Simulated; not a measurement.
TiCdO₃:
```yaml
crystal:
  lattice:
    - [2.61562, 1.51013, 4.93377]
    - [-2.61562, 1.51013, 4.93377]
    - [0.00000, -3.02026, 4.93377]
  atoms:
    - { symbol: Ti, position: [0.85042, 0.85042, 0.85042] }
    - { symbol: Ti, position: [0.14958, 0.14958, 0.14958] }
    - { symbol: Cd, position: [0.63657, 0.63657, 0.63657] }
    - { symbol: Cd, position: [0.36343, 0.36343, 0.36343] }
    - { symbol: O, position: [0.80343, 0.43772, 0.03636] }
    - { symbol: O, position: [0.19657, 0.56228, 0.96364] }
    - { symbol: O, position: [0.03636, 0.80343, 0.43772] }
    - { symbol: O, position: [0.96364, 0.19657, 0.56228] }
    - { symbol: O, position: [0.43772, 0.03636, 0.80343] }
    - { symbol: O, position: [0.56228, 0.96364, 0.19657] }
```

Relaxed with PBEsol.

**Question.** Give charges and volumes of the independent atoms from Bader basins, PBEsol (plane waves, PAW).

**Answer.** 

```tsv
atom	Bader charge (e)	Bader volume (Å³)
Ti1	+2.21	7.2
Cd3	+1.27	14.2
O5	-1.16	12.4
```

Space group R-3. The workflow started from a Materials Project entry (that database holds measured and hypothetical structures alike); the Crystallography Open Database files this formula in space group No. 148, but the cells were not matched. Its standing as an ambient phase is unchecked. The PBEsol relaxation kept the symmetry of its start; its stability against distortions is not shown here. No spin polarisation was allowed.

Potentials: the later of the program's two PAW sets.
